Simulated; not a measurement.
# ThRh₂, relaxed from a MoPt2-type start to space group I4/mmm (read at 0.02 Å)

Method: LDA, scalar-relativistic; no spin polarisation; PAW, 420 eV, 12×12×12 k-mesh, Gaussian smearing of 0.05 eV. The datasets are the program's generated set soft_2.

```
Th Rh
1.0
    -1.81141    1.81141    4.12238
     1.81141   -1.81141    4.12238
     1.81141    1.81141   -4.12238
Th Rh
1 2
Direct
  0.00000 0.00000 0.00000
  0.67192 0.67192 0.00000
  0.32808 0.32808 0.00000
```

This is a trial structure; measured cells of the compound in the Crystallography Open Database are in space group P63/mmc.

Cell and atoms are those of this level's equilibrium.

The cell has space group I4/mmm (read at 0.01 Å). In it the stress is 0.00, 0.00, 0.13, 0.00, 0.00, 0.00 GPa, so the shape isn't fully relaxed, and the largest force component 0.001 eV/Å. Each change below starts from this cell, without further relaxation. Stress is in GPa, positive in compression, in the order xx, yy, zz, yz, xz, xy; energies are counted from the cell above and are free energies with the smearing's entropy, which match forces and stress in a metal.

Task: What happens when atom 1 (Th) is moved by 0.12 Å along y?

Result: The energy changes by 17.3 meV per cell, and the force on it along the shift is -0.293 eV/Å (−F/u = 2.44 eV/Å²). Stress: 0.38, 0.01, 0.63, 0.00, 0.00, 0.00.
| atom | Fx (eV/Å) | Fy | Fz |
| --- | --- | --- | --- |
| Th1 | 0.000 | -0.293 | 0.000 |
| Rh2 | 0.000 | 0.146 | 0.036 |
| Rh3 | 0.000 | 0.146 | -0.036 |
In a harmonic crystal the energy would rise by −½F·u = ½ × 2.44 × 0.12² eV = 17.6 meV, which matches.

Task: What stress follows from an engineering strain of 1 % in yz, atoms carried along?

Result: 0.00, 0.00, 0.15, -0.18, 0.00, 0.00 GPa; the energy changes by 0.3 meV per cell.
```tsv
atom	Fx (eV/Å)	Fy	Fz
Th1	0.000	0.000	0.000
Rh2	0.000	0.042	-0.001
Rh3	0.000	-0.042	0.001
```
The change of the stress over the strain gives a clamped-atom stiffness of about 17.8 GPa for this component.

No spin–orbit coupling, a notable omission for heavy elements.

Cost: 3 timed runs behind this (LDA single point; inputs of 3 atoms) took 17 to 20 s of wall time each, on 4 threads (processor not recorded). The program was a development build.
